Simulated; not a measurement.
Hf$_{3}$N$_{4}$ (space group Fd-3m)

```xyz
14
Lattice="0.0000 4.5022 4.5022 4.5022 0.0000 4.5022 4.5022 4.5022 0.0000" Properties=species:S:1:pos:R:3 pbc="T T T"
Hf     3.3766     3.3766     1.1255
Hf     3.3766     1.1255     3.3766
Hf     1.1255     1.1255     1.1255
Hf     1.1255     3.3766     3.3766
Hf     6.7532     6.7532     6.7532
Hf     4.5022     4.5022     4.5022
N      5.6974     5.6974     3.3069
N      5.5580     7.9484     5.5580
N      3.3069     3.3069     3.3069
N      7.9484     5.5580     5.5580
N      5.6974     3.3069     5.6974
N      5.5580     5.5580     7.9484
N      3.3069     5.6974     5.6974
N      7.9484     7.9484     7.9484
```

The slice is a {100} plane (indices of the conventional cell) through the point (0.125, 0.125, 0.625) (fractional), spanned by u = [100] and v = [0 1 -1] in vectors of this cell: u (6.37 Å) and v (6.37 Å, at 90° to u). It covers one period; positions are fractions (u, v).

The numbers are results of PBEsol (plane waves to 420 eV, PAW, scalar-relativistic), not measurements. k mesh 5×5×5. These are valence fields of a PAW run, semicore shells included where kept as valence: close to a nucleus they are smooth pseudo fields. Hf3N4 is run without spin polarisation. Hf3N4 was relaxed with its symmetry unable to fall. Spin-orbit coupling is left out, though Hf is heavy. This structure of Hf3N4 comes from the Materials Project and wasn't matched to a measured cell, so whether it has been observed is unchecked; the measured ambient cells at hand have space group No. 220.

Three fields on this plane, each scaled to ten steps between its own extremes (0 low, 9 high; the total valence density on a logarithmic scale, the potential cut 8 eV below its top; x marks points blanked near nuclei; v = 0 in the bottom row):

Map A
```
|xxxxx00589999877777899998500xxxx|
|xxxxx01589999876667899998510xxxx|
|xxxx0035789987655567899875300xxx|
|xxx000xxxx7876433346787xxxx000xx|
|00000xxxxxx66421012466xxxxxx0000|
|0012xxxxxxxx431000134xxxxxxxx210|
|3344xxxxxxxx320000023xxxxxxxx443|
|455xxxxxxxxxx1000001xxxxxxxxxx55|
|3344xxxxxxxx320000023xxxxxxxx443|
|0012xxxxxxxx431000134xxxxxxxx210|
|00000xxxxxx66421012466xxxxxx0000|
|xxx000xxxx7876433346787xxxx000xx|
|xxxx0035789987655567899875300xxx|
|xxxxx01589999876667899998510xxxx|
|xxxxx00589999877777899998500xxxx|
|xxxxx00479999887778899997400xxxx|
|xxxxx00589999877777899998500xxxx|
|xxxxx01589999876667899998510xxxx|
|xxxx0035789987655567899875300xxx|
|xxx000xxxx7876433346787xxxx000xx|
|00000xxxxxx66421012466xxxxxx0000|
|0012xxxxxxxx431000134xxxxxxxx210|
|3344xxxxxxxx320000023xxxxxxxx443|
|455xxxxxxxxxx1000001xxxxxxxxxx55|
|3344xxxxxxxx320000023xxxxxxxx443|
|0012xxxxxxxx431000134xxxxxxxx210|
|00000xxxxxx66421012466xxxxxx0000|
|xxx000xxxx7876433346787xxxx000xx|
|xxxx0035789987655567899875300xxx|
|xxxxx01589999876667899998510xxxx|
|xxxxx00589999877777899998500xxxx|
|xxxxx00479999887778899997400xxxx|
```

Map B
```
|xxxxx86443321100000112334468xxxx|
|xxxxx86655432111011123455668xxxx|
|xxxx9877766543221223456677789xxx|
|xxx999xxxx7654333334567xxxx999xx|
|99889xxxxxx86544444568xxxxxx9889|
|6678xxxxxxxx865555568xxxxxxxx876|
|5678xxxxxxxx876666678xxxxxxxx876|
|557xxxxxxxxxx7666667xxxxxxxxxx75|
|5678xxxxxxxx876666678xxxxxxxx876|
|6678xxxxxxxx865555568xxxxxxxx876|
|99889xxxxxx86544444568xxxxxx9889|
|xxx999xxxx7654333334567xxxx999xx|
|xxxx9877766543221223456677789xxx|
|xxxxx86655432111011123455668xxxx|
|xxxxx86443321100000112334468xxxx|
|xxxxx95433211000000011233459xxxx|
|xxxxx86443321100000112334468xxxx|
|xxxxx86655432111011123455668xxxx|
|xxxx9877766543221223456677789xxx|
|xxx999xxxx7654333334567xxxx999xx|
|99889xxxxxx86544444568xxxxxx9889|
|6678xxxxxxxx865555568xxxxxxxx876|
|5678xxxxxxxx876666678xxxxxxxx876|
|557xxxxxxxxxx7666667xxxxxxxxxx75|
|5678xxxxxxxx876666678xxxxxxxx876|
|6678xxxxxxxx865555568xxxxxxxx876|
|99889xxxxxx86544444568xxxxxx9889|
|xxx999xxxx7654333334567xxxx999xx|
|xxxx9877766543221223456677789xxx|
|xxxxx86655432111011123455668xxxx|
|xxxxx86443321100000112334468xxxx|
|xxxxx95433211000000011233459xxxx|
```

Map C
```
|xxxxx85310000001110000001358xxxx|
|xxxxx53210000001110000001235xxxx|
|xxxx1221100000111110000011221xxx|
|xxx001xxxx0000122210000xxxx100xx|
|75200xxxxxx01122322110xxxxxx0025|
|4421xxxxxxxx123343321xxxxxxxx124|
|3321xxxxxxxx334454433xxxxxxxx123|
|322xxxxxxxxxx3455543xxxxxxxxxx22|
|3321xxxxxxxx334454433xxxxxxxx123|
|4421xxxxxxxx123343321xxxxxxxx124|
|75200xxxxxx01122322110xxxxxx0025|
|xxx001xxxx0000122210000xxxx100xx|
|xxxx1221100000111110000011221xxx|
|xxxxx53210000001110000001235xxxx|
|xxxxx85310000001110000001358xxxx|
|xxxxx95310000001110000001359xxxx|
|xxxxx85310000001110000001358xxxx|
|xxxxx53210000001110000001235xxxx|
|xxxx1221100000111110000011221xxx|
|xxx001xxxx0000122210000xxxx100xx|
|75200xxxxxx01122322110xxxxxx0025|
|4421xxxxxxxx123343321xxxxxxxx124|
|3321xxxxxxxx334454433xxxxxxxx123|
|322xxxxxxxxxx3455543xxxxxxxxxx22|
|3321xxxxxxxx334454433xxxxxxxx123|
|4421xxxxxxxx123343321xxxxxxxx124|
|75200xxxxxx01122322110xxxxxx0025|
|xxx001xxxx0000122210000xxxx100xx|
|xxxx1221100000111110000011221xxx|
|xxxxx53210000001110000001235xxxx|
|xxxxx85310000001110000001358xxxx|
|xxxxx95310000001110000001359xxxx|
```

Assign the maps to these fields: density of the lowest conduction band (whole band as if filled, smooth part); valence electron density; electrostatic potential energy of an electron, from the cell's mean.

A is the electrostatic potential energy of an electron, from the cell's mean; B is the valence electron density; C is the density of the lowest conduction band (whole band as if filled, smooth part).
